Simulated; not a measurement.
The relaxed structure here is a generated cell of Pd: the first start was made by placing the elements on the sites of a structure type, and the end was not matched to a known phase here, so it may be hypothetical. Known forms of Pd include space group No. 225.

The end point of a relaxation of Pd. Space group Pm-3m (No. 221), simple cubic type. Calculation: PBEsol (plane waves to 420 eV, PAW, scalar-relativistic).

```cif
data_Pd
_chemical_formula_sum 'Pd1'
_space_group_name_H-M_alt 'P 1'
_space_group_IT_number 1
_cell_length_a 2.56554
_cell_length_b 2.56554
_cell_length_c 2.56554
_cell_angle_alpha 90.000
_cell_angle_beta 90.000
_cell_angle_gamma 90.000
loop_
_space_group_symop_operation_xyz
  'x, y, z'
loop_
_atom_site_label
_atom_site_type_symbol
_atom_site_fract_x
_atom_site_fract_y
_atom_site_fract_z
_atom_site_occupancy
Pd1 Pd 0.00000 0.00000 0.00000 1
```

```yaml
volume_per_atom: 16.89 Å³
band_gap: zero (metallic)
Density of states at the Fermi level: about 1.5 states/eV/atom (0.05 eV Fermi–Dirac broadening, 18×18×18 k-mesh)
shortest_distances: Pd–Pd 2.57 Å
k-mesh: 18×18×18
```

Run without spin polarisation, so magnetic order was not tested.

The run could not lower the symmetry of its start; a shaken copy of this end point relaxes with PBEsol to Fm-3m (No. 225), 0.60 eV/atom lower.
